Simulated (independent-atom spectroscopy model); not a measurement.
Angle-resolved photoemission from 1.6 nm Nb on MgO

Model calculation of the angle-resolved photoelectron peak ratio of a uniform film on a substrate, with effective attenuation lengths from TPP-2M inelastic mean free paths (nominal band gaps) corrected for elastic scattering by the single-scattering albedo, Dirac-Hartree-Slater cross sections, magic-angle geometry in the dipole approximation. Angles are from the surface normal. Film Nb (8.27 g/cm³) on MgO (3.58 g/cm³), photon energy 1486.7 eV, peaks Nb 3p3/2 (film) and Mg 1s (substrate).

Attenuation lengths: 1.60 nm for the film peak in the film, 0.447 nm for the substrate peak in the film and 0.545 nm in the substrate.

The ratio is R = R∞·[1 − exp(−d/(L_f cos θ))]/exp(−d/(L_s cos θ)), with L_f and L_s the first two lengths and R∞ = 1.435 the ratio of the bulk signals, which holds the third.

```csv
emission angle (°),film/substrate ratio
0,32.6
10,34.8
20,42.5
30,61.5
40,112
45,172
50,298
```
